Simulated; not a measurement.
**Stress against strain in ZrZn**

```xyz
2
Lattice="3.3360 0.0000 0.0000 0.0000 3.3360 0.0000 0.0000 0.0000 3.3360" Properties=species:S:1:pos:R:3 pbc="T T T"
Zr    1.6680    1.6680    1.6680
Zn    0.0000    0.0000    0.0000
```

Atom numbers follow the list: Zr1, Zn2.

The cell comes from COD entry 1540230, which wasn't checked; take it as a given geometry.

Computed with an electronic-structure code, DFT, PBEsol, all-electron LAPW, scalar-relativistic.

Settings: a Γ-centred 10×10×10 k mesh, Fermi–Dirac smearing of 0.08 eV, basis error target 0.5 meV/atom, no spin polarisation.

The strain is applied along the Cartesian axes of the cell as listed (the other components stay zero). Fractional coordinates are held (clamped ions).

σ is the change of stress from the unstrained cell, whose pressure is -4.25 GPa (positive in compression); in σ tension is positive, so slopes are stress–strain coefficients at that pressure. In a metal the k mesh adds noise.

Only quantities that a quadratic follows smoothly over the whole series are listed; rougher ones are left out.

```
    εzz  σzz (GPa)  σxx (GPa)
-0.0200      -2.73      -1.80
 0.0000       0.00       0.00
 0.0100       1.23       0.83
 0.0200       2.37       1.63
```

(1) Fit the series and read off the stiffness at zero strain.

(2) One run, at εzz = -0.0100, is withheld. Predict its row.

Results:

(1) Least-squares fits y = p0 + p1 x + p2 x² to the rows give σzz (GPa): p1 = 127, p2 = -450; σxx (GPa): p1 = 85.7, p2 = -210. So C11 = 127 GPa and C12 = 86 GPa, which gives B = (C11 + 2 C12)/3 = 100 GPa.

(2) The fits give -1.32, -0.88; the run gave -1.32, -0.87.

Time and hardware: 5 timed runs behind this (inputs of 2 atoms) took 25 to 28 s of wall time each (median 26 s), on one thread of Arm Neoverse V2 or Intel Xeon Platinum 8488C (Sapphire Rapids). Launch command: `dft run input.yaml --threads 1 --pin off --max-ram 3072MiB --backend cpu --events-out ev --progress --plain --runs-dir out`. The hosts were shared, so the times are rough. The program was a development build.
